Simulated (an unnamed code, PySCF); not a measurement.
A molecule has these computed properties:

```
Item                                                                                                                                                                               Result
-------------------------------------------------------------------------------------------------------------------------------------------------------------------------  --------------
mean static polarisability (PBE/def2-TZVPD, PySCF; gas phase, geometry B3LYP-D3(BJ)/def2-TZVPD)                                                                                28.9 bohr³
mean static polarisability (ωB97X/def2-TZVPD, PySCF; gas phase, geometry B3LYP-D3(BJ)/def2-TZVPD)                                                                              28.5 bohr³
vertical ionisation energy (CCSD(T)/CBS(def2-TZVPPD,def2-QZVPPD), the unnamed code; geometry B3LYP-D3(BJ)/def2-TZVP (unnamed code). Frozen core, no spin-orbit coupling)                          9.05 eV
dipole moment (r2SCAN/def2-TZVPD, PySCF; gas phase, geometry r2SCAN-D4/def2-TZVPD)                                                                                                 1.23 D
mean static polarisability (PBE/def2-TZVPD, PySCF; gas phase, geometry r2SCAN-D4/def2-TZVPD)                                                                                   28.9 bohr³
dipole moment (PBE/def2-TZVPD, PySCF; gas phase, geometry r2SCAN-D4/def2-TZVPD)                                                                                                    1.16 D
dipole moment (ωB97X/def2-TZVPD, PySCF; gas phase, geometry B3LYP-D3(BJ)/def2-TZVPD)                                                                                               1.20 D
dipole moment (PBE/def2-TZVPD, PySCF; gas phase, geometry B3LYP-D3(BJ)/def2-TZVPD)                                                                                                 1.16 D
atomisation energy De (CCSD(T)/CBS(def2-TZVPPD,def2-QZVPPD), the unnamed code; geometry B3LYP-D3(BJ)/def2-TZVP (unnamed code). Frozen core, no spin-orbit coupling)                        135.7 kcal/mol
```

Identify it.
A) C2H6Be (SMILES [CH3][Be][CH3])
B) BeF (SMILES [Be][F], multiplicity 2)
C) BeO (SMILES [Be]=[O])
D) HBeF (SMILES [BeH][F])

B, BeF (SMILES [Be][F], multiplicity 2). The others differ: HBeF (SMILES [BeH][F]) has dipole moment 0.71 D (ωB97X/def2-TZVPD, PySCF; gas phase, geometry PBE0-D3(BJ)/def2-TZVPD) and mean static polarisability 17.5 bohr³ (ωB97X/def2-TZVPD, PySCF; gas phase, geometry PBE0-D3(BJ)/def2-TZVPD); BeO (SMILES [Be]=[O]) has dipole moment 6.83 D (ωB97X/def2-TZVPD, PySCF) and dipole moment 6.32 D (r2SCAN/def2-TZVPD, PySCF; gas phase, geometry B3LYP-D3(BJ)/def2-TZVPD); C2H6Be (SMILES [CH3][Be][CH3]) has dipole moment 0.00 D (ωB97X/def2-TZVPD, PySCF; gas phase, geometry r2SCAN-D4/def2-TZVP) and mean static polarisability 41.9 bohr³ (ωB97X/def2-TZVPD, PySCF; gas phase, geometry r2SCAN-D4/def2-TZVP).

The unnamed code is a first-principles code.
